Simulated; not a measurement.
Input:

Input:
```yaml
crystal:
  lattice:
    - [2.8920224987, 0.0, 0.0]
    - [-1.4460112494, 2.5045649522, 0.0]
    - [0.0, 0.0, 7.427842798]
  atoms:
    - { symbol: Tc, position: [0.3333333333, 0.6666666667, 0.25] }
    - { symbol: Tc, position: [0.6666666667, 0.3333333333, 0.75] }
    - { symbol: B, position: [0.3333333333, 0.6666666667, 0.9519588256] }
    - { symbol: B, position: [0.6666666667, 0.3333333333, 0.0480411744] }
    - { symbol: B, position: [0.6666666667, 0.3333333333, 0.4519588256] }
    - { symbol: B, position: [0.3333333333, 0.6666666667, 0.5480411744] }
kpoints:
  mp_grid: { grid: [16, 16, 6] }
hamiltonian:
  xc: r2scan
  pseudopotentials: { kind: paw }
scf:
  occupations: { method: gaussian, width: 0.05 }
relax:
  f_tol: 0.01
  max_steps: 60
  cell: { stress_tol: 0.03 }
output: { eigenvalues: true }
```

Output (shortened):

```
Pseudopotential: Tc, paw, valence charge 15
Pseudopotential: B, paw, valence charge 3
Functional definition: r2SCAN
Crystal: 6 atoms, lattice volume = 53.802 Å³
Basis set: ecut = 500 eV, 1383 PW (Γ), exchange–correlation on 96×96×240 points (64 copies of the dense FFT grid, shifted against one another)
Bands: 27, of which v1, the nominal top of the filled ones, is band 21 counted from 1 (20 counted from 0)
Symmetry: 24 space group operations
Space group: P63/mmc (ITA 194), of the structure as read, at distance tolerance 3.8e-5 Å
k-points: 120 of 1536
SCF iter   1: F=—  HF=-11449.111613 eV  |F-HF|=—  |Δ(HF+E_count)|=         —  Δρ=8.92e-2  dr2=6.02e0  dr2_τ=1.15e0  ethr=3.10e-3  ⟨swp⟩=6.1  Hψ=13460  notcnv=0  defer=2
preconditioner: auto → Kerker (q_TF=auto, 2.618 Å⁻¹)
SCF iter   2: F=—  HF=-11448.250237 eV  |F-HF|=—  |Δ(HF+E_count)|=   8.61e-1  Δρ=3.20e-2  dr2=4.91e-1  dr2_τ=3.37e-1  ethr=3.10e-3  ⟨swp⟩=2.6  Hψ=7120  notcnv=0  defer=126
SCF iter   3: F=—  HF=-11448.224021 eV  |F-HF|=—  |Δ(HF+E_count)|=   2.62e-2  Δρ=1.65e-2  dr2=1.39e-1  dr2_τ=4.60e-3  ethr=1.17e-3  ⟨swp⟩=2.0  Hψ=3734  notcnv=0  defer=126
SCF iter   4: F=—  HF=-11448.243938 eV  |F-HF|=—  |Δ(HF+E_count)|=   1.99e-2  Δρ=2.95e-3  dr2=4.60e-3  dr2_τ=4.44e-4  ethr=3.32e-4  ⟨swp⟩=2.6  Hψ=5072  notcnv=0  defer=126
SCF iter   5: F=—  HF=-11448.246275 eV  |F-HF|=—  |Δ(HF+E_count)|=   2.34e-3  Δρ=8.93e-4  dr2=6.67e-4  dr2_τ=8.25e-5  ethr=1.09e-5  ⟨swp⟩=2.0  Hψ=4682  notcnv=0  defer=126
SCF iter   6: F=—  HF=-11448.246256 eV  |F-HF|=—  |Δ(HF+E_count)|=   1.86e-5  Δρ=1.56e-4  dr2=9.86e-6  dr2_τ=1.15e-6  ethr=1.59e-6  ⟨swp⟩=2.1  Hψ=4317  notcnv=0  defer=126
SCF iter   7: F=—  HF=-11448.246262 eV  |F-HF|=—  |Δ(HF+E_count)|=   5.72e-6  Δρ=2.48e-5  dr2=2.57e-7  dr2_τ=1.50e-8  ethr=2.35e-8  ⟨swp⟩=2.0  Hψ=4868  notcnv=0  defer=126
SCF iter   8: F=-11448.246262 eV  HF=-11448.246262 eV  |F-HF|=1.20e-9  |Δ(HF+E_count)|=   1.17e-7  Δρ=5.22e-6  dr2=1.32e-8  dr2_τ=2.09e-9  ethr=2.38e-10  ⟨swp⟩=11.4  Hψ=15382  notcnv=0
SCF 1 converged in 8 iterations: F = -11448.246262 eV  dr2 = 1.32e-8
relax step   1: F+E_penalty+E_count = -11448.24626225 eV  Δ(F+E_penalty+E_count) = +0.000e0 eV  max|allowed force component| = 6.444e-3 eV/Å  Δτ_max = 0.0000 Å  P = +0.004 GPa  Ω = 53.802 Å³  (8 SCF iters, dr2 threshold 1.00e-7 eV, accepted)
Crystal: 6 atoms, lattice volume = 53.796 Å³
iter 1 solved again at ethr=5.57e-9 eV; its pass at ethr=3.10e-3 eV (dr2=2.34e-6 eV) is discarded
SCF iter   1: F=—  HF=-11448.246267 eV  |F-HF|=—  |Δ(HF+E_count)|=         —  Δρ=5.77e-5  dr2=2.62e-6  dr2_τ=1.02e-5  ethr=5.57e-9  ⟨swp⟩=3.0  Hψ=16270  notcnv=0
preconditioner: auto → Kerker (q_TF=auto, 2.618 Å⁻¹)
SCF iter   2: F=—  HF=-11448.246272 eV  |F-HF|=—  |Δ(HF+E_count)|=   4.31e-6  Δρ=3.24e-5  dr2=8.02e-7  dr2_τ=2.38e-8  ethr=5.57e-9  ⟨swp⟩=2.1  Hψ=5401  notcnv=0
SCF iter   3: F=-11448.246271 eV  HF=-11448.246271 eV  |F-HF|=1.38e-8  |Δ(HF+E_count)|=   1.95e-7  Δρ=8.05e-6  dr2=4.18e-8  dr2_τ=5.39e-9  ethr=1.02e-10  ⟨swp⟩=4.3  Hψ=15067  notcnv=0
SCF 2 converged in 3 iterations: F = -11448.246271 eV  dr2 = 4.18e-8
relax step   2: F+E_penalty+E_count = -11448.24627130 eV  Δ(F+E_penalty+E_count) = -9.044e-6 eV  max|allowed force component| = 1.794e-3 eV/Å  Δτ_max = 0.0001 Å  P = +0.011 GPa  Ω = 53.796 Å³  energy of the carried Pulay correction = +2.601e-6 eV  (3 SCF …
Crystal: 6 atoms, lattice volume = 53.798 Å³
iter 1 solved again at ethr=7.67e-11 eV; its pass at ethr=3.10e-3 eV (dr2=3.22e-8 eV) is discarded
SCF iter   1: F=—  HF=-11448.246271 eV  |F-HF|=—  |Δ(HF+E_count)|=         —  Δρ=9.57e-6  dr2=3.56e-8  dr2_τ=6.21e-7  ethr=7.67e-11  ⟨swp⟩=3.0  Hψ=17092  notcnv=0
preconditioner: auto → Kerker (q_TF=auto, 2.618 Å⁻¹)
SCF iter   2: F=—  HF=-11448.246272 eV  |F-HF|=—  |Δ(HF+E_count)|=   4.01e-7  Δρ=4.96e-6  dr2=6.74e-9  dr2_τ=2.42e-9  ethr=7.67e-11  ⟨swp⟩=2.0  Hψ=5770  notcnv=0
SCF iter   3: F=-11448.246272 eV  HF=-11448.246272 eV  |F-HF|=4.46e-10  |Δ(HF+E_count)|=  7.49e-10  Δρ=1.93e-6  dr2=1.92e-9  dr2_τ=4.50e-10  ethr=8.38e-12  ⟨swp⟩=4.1  Hψ=10440  notcnv=0
SCF 3 converged in 3 iterations: F = -11448.246272 eV  dr2 = 1.92e-9
relax step   3: F+E_penalty+E_count = -11448.24627170 eV  Δ(F+E_penalty+E_count) = -3.969e-7 eV  max|allowed force component| = 1.771e-3 eV/Å  Δτ_max = 0.0000 Å  P = +0.008 GPa  Ω = 53.798 Å³  energy of the carried Pulay correction = +1.887e-6 eV  (3 SCF …
Crystal: 6 atoms, lattice volume = 53.798 Å³
iter 1 solved again at ethr=1.90e-8 eV; its pass at ethr=3.10e-3 eV (dr2=7.99e-6 eV) is discarded
SCF iter   1: F=—  HF=-11448.246270 eV  |F-HF|=—  |Δ(HF+E_count)|=         —  Δρ=1.93e-6  dr2=1.83e-9  dr2_τ=4.54e-10  ethr=1.90e-8  ⟨swp⟩=3.9  Hψ=23696  notcnv=0
preconditioner: auto → Kerker (q_TF=auto, 2.618 Å⁻¹)
SCF iter   2: F=—  HF=-11448.246270 eV  |F-HF|=—  |Δ(HF+E_count)|=   4.70e-7  Δρ=1.27e-6  dr2=7.28e-10  dr2_τ=4.34e-11  ethr=4.37e-12  ⟨swp⟩=3.0  Hψ=6976  notcnv=0
SCF iter   3: F=—  HF=-11448.246270 eV  |F-HF|=—  |Δ(HF+E_count)|=  1.47e-10  Δρ=3.41e-7  dr2=1.22e-10  dr2_τ=4.69e-11  ethr=1.73e-12  ⟨swp⟩=2.4  Hψ=4986  notcnv=0
SCF iter   4: F=-11448.246270 eV  HF=-11448.246270 eV  |F-HF|=7.28e-12  |Δ(HF+E_count)|=  7.28e-12  Δρ=1.34e-7  dr2=3.81e-12  dr2_τ=1.80e-12  ethr=1.00e-12  ⟨swp⟩=5.5  Hψ=15905  notcnv=0
SCF 4 converged in 4 iterations: F = -11448.246270 eV  dr2 = 3.81e-12
relax step   4: F+E_penalty+E_count = -11448.24626989 eV  Δ(F+E_penalty+E_count) = +1.808e-6 eV  max|allowed force component| = 1.751e-3 eV/Å  Δτ_max = 0.0000 Å  P = +0.008 GPa  Ω = 53.798 Å³  stress off target by 1.13e-2 GPa  SCF on the basis re-selected at …
basis re-selected at this cell: Δ(F+E_penalty+E_count) = +1.808e-6 eV, ΔP =  0.000 GPa vs the last step
the relaxation is at rest under the 24 symmetry operations that the run kept from its start: a minimum is not shown …
SCF converged after 4 iterations
Stability not checked: this state was not tested for a lower state beside it, because too few of the mixer's solves of this state at the end of the SCF gave a …
Free energy (F): -11448.246270 eV
Harris-Foulkes:  -11448.246270 eV  (|F-HF|=7.28e-12)
Internal energy: -11448.244034 eV  (E = F + TS)
E sigma→0 (E₀):  -11448.245152 eV
Entropy (-TS):   -0.002235 eV (-0.373 meV/atom)
Fermi energy:    17.073934 eV
--- Per-component energies (eV) ---
  E_band       = -170.400020
  E_kinetic    = 1442.457584
  E_local      = -2994.022502  (includes V_loc(G=0)·N_el)
  E_nonlocal   = 613.417767
  E_hartree    = 897.943856
  E_xc         = -596.830778
  E_vxc        = -832.425701  (∫ρ·V_xc dr)
  E_paw        = -6908.850709  (= ΣΔE_a)
  E_vpaw       = -248.360445  (= ΣTr[D̂ρ^β])
  E_aug_tail   = -0.000059  (compensation charges beyond the density's cutoff)
  E_vtau       = 52.645583  (kinetic-family band-sum trace: ∫τ·v_τ [+ j·A + Jᵃ·Aᵃ] dr)
  E_ewald      = -3901.798343
  E_core_change = -0.560852  (= ΣΔE_core)
  E_smearing   = -0.002235  (= −TS)
  E_closure    = 0.000000  (closes the sum)
  Σ components = -11448.246270   (vs F -11448.246270, Δ=0.00e0)
  [band-id]    e_kinetic+e_local+e_nonlocal+2·e_hartree+e_vxc+e_vpaw+e_augmentation_tail+e_vtau = -170.400060   (vs E_band -170.400020, Δ=-4.01e-5)
--- Forces (eV/Å), atoms counted from 1 ---
  atom   1  Tc     0.00000000     0.00000000     0.00000000
  atom   2  Tc     0.00000000     0.00000000     0.00000000
  atom   3  B      0.00000000     0.00000000    -0.00175135
  atom   4  B      0.00000000     0.00000000     0.00175135
  atom   5  B      0.00000000     0.00000000    -0.00175135
  atom   6  B      0.00000000     0.00000000     0.00175135
  max |Σ_I F_I| component: 1.39e-17 eV/Å
--- Stress (GPa, compression-positive) ---
        0.011287       0.000000       0.000000
        0.000000       0.011287       0.000000
        0.000000       0.000000       0.001293
  P = ⅓ Tr σ = 0.0080 GPa (0.080 kbar)
--- Band table (eV; the first three rows and the last of 120) ---
  k-point 0: bands = ["-51.9027", "-51.9018", "-23.3966", "-23.3580", "-22.8576", "-22.8576", "-22.8552", "-22.8552", "3.0342", "4.8636", "8.5271", "11.0685", "13.7603", "14.1248", "14.6653", "14.6653", "14.9583", "14.9583", "15.0586", "15.0586", "17.0169", …
  k-point 1: bands = ["-51.9027", "-51.9019", "-23.3940", "-23.3606", "-22.8574", "-22.8574", "-22.8554", "-22.8554", "3.1204", "4.6702", "8.7769", "10.9509", "13.7653", "14.0715", "14.6571", "14.6571", "14.8053", "14.8053", "15.2978", "15.2978", "16.8690", …
  k-point 2: bands = ["-51.9025", "-51.9020", "-23.3869", "-23.3677", "-22.8570", "-22.8570", "-22.8558", "-22.8558", "3.3714", "4.2332", "9.3655", "10.5966", "13.7883", "13.9542", "14.6421", "14.6421", "14.6918", "14.6918", "15.6587", "15.6587", "16.5110", …
  k-point 119: bands = ["-51.8100", "-51.8100", "-23.3387", "-23.3387", "-23.2574", "-23.2574", "-23.2521", "-23.2521", "8.0810", "8.0810", "9.6284", "9.6284", "10.3379", "10.3379", "12.7746", "12.7746", "13.3744", "13.3744", "14.8550", "14.8550", "17.8601", …
--- Relaxed structure (3 steps of the walk, 3 accepted, 1 SCFs on fresh bases) ---
  F+E_penalty+E_count = -11448.24626989 eV   max|allowed force component| = 1.751e-3 eV/Å   (the final SCF, on the basis selected at the relaxed cell)
  cell:  # Å, volume = 53.7975 Å³
    - [2.891692432859847, 2.886414911263146e-11, 0.0]
    - [-1.4458462164549206, 2.5042791067734225, 0.0]
    - [0.0, 0.0, 7.428950678576673]
  atoms:
    - { symbol: Tc, position: [0.33333333333333337, 0.6666666666666667, 0.25] }
    - { symbol: Tc, position: [0.6666666666666666, 0.33333333333333337, 0.75] }
    - { symbol: B, position: [0.33333333333333337, 0.6666666666666667, 0.9519387121863979] }
    - { symbol: B, position: [0.6666666666666666, 0.33333333333333337, 0.04806128781360215] }
    - { symbol: B, position: [0.6666666666666666, 0.33333333333333337, 0.4519387121863978] }
    - { symbol: B, position: [0.33333333333333337, 0.6666666666666667, 0.5480612878136021] }
```

Cost: about 50 core-seconds (a rough figure) on shared cores.

Space group P6_3/mmc. The first step of the workflow began from a Materials Project structure, measured or hypothetical; the Crystallography Open Database copy checked does not list it. Whether it is the stable phase at ambient conditions was not checked. The r²SCAN relaxation kept the symmetry of its start; whether a distortion lowers the energy is not shown. No spin polarisation was allowed. Spin–orbit coupling is left out wherever it is not named.

Potentials: the later of the program's two PAW sets.

The program is a plane-wave DFT code.
